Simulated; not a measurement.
The relaxed structure here is a generated cell of Ge: the first start was made by placing the elements on the sites of a structure type, and the end was not matched to a known phase here, so it may be hypothetical. Known forms of Ge include space group No. 227.

The end point of a relaxation of Ge. The numbers are results of r2SCAN (plane waves to 500 eV, PAW, scalar-relativistic), not measurements.

```
CELL_PARAMETERS angstrom
      2.68145     0.00000     0.00000
      0.00000     2.68145     0.00000
      0.00000     0.00000     2.68145
ATOMIC_POSITIONS crystal
  Ge 0.50000 0.50000 0.50000
```

**Question.** Determine the symmetry and give the standard cell with its independent sites.

**Answer.** Space group Pm-3m (No. 221); a = b = c = 2.6814 Å, α = β = γ = 90.00°

| atom | site | symmetry | x | y | z |
|---|---|---|---|---|---|
| Ge | 1b | m-3m | 0.5000 | 0.5000 | 0.5000 |

This is the AFLOW prototype A_cP1_221_a (A_h).

**Question.** Give the shortest distances between elements (the closest pairs, up to four, under 3.6 Å).

**Answer.** Ge–Ge 2.68 Å.

```yaml
volume_per_atom: 19.28 Å³
band_gap: no gap (metallic)
Density of states at the Fermi level: about 0.49 states/eV/atom (0.05 eV Fermi–Dirac broadening, 17×17×17 k-mesh)
```

No spin polarisation in the result.

The run could not lose the symmetry of its start, so the end can be a saddle point.
